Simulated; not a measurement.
# Nb2F2N as a free-standing sheet: computed properties

Nb₂F₂N:
```xyz
5
Lattice="2.9148 0.0000 0.0000 -1.4574 2.5243 0.0000 0.0000 0.0000 38.0000" Properties=species:S:1:pos:R:3 pbc="T T F"
F      0.0000     1.6829    16.1088
Nb     1.4574     0.8414    17.5976
N      0.0000     0.0000    19.0000
Nb     0.0000     1.6829    20.4024
F      1.4574     0.8414    21.8912
```
The layer is periodic in x and y and isolated along z.

Method: PBE in a plane-wave PAW code. Lattice and atoms are relaxed at this level; other levels are named.

**Structure**

```yaml
In-plane lattice: a = 2.915 Å
distance_between_the_outermost_nuclei: 5.78 Å
```

**Electronic structure**

```yaml
electronic_character: metallic
work_function: 5.03 eV
Gap with spin–orbit coupling: none
```

**Phonons**

```yaml
highest_zone_centre_frequency: 577 cm⁻¹
Dynamical stability at Γ: no clearly imaginary mode
```

Space group P-3m1 (M2XT2 MXene (fcc sites)-type). The layer was typed in or built on a layer type; whether it exists free-standing was not checked. The PBE relaxation kept the symmetry of its start. The workflow began spin-polarised and lost its moments. As this level gives no gap, phonon frequencies hold no LO–TO term and depend on the k-mesh and smearing (Fermi–Dirac, 0.1 eV here). Spin–orbit coupling is left out wherever it is not named.

Potentials: the later of the program's two PAW sets.
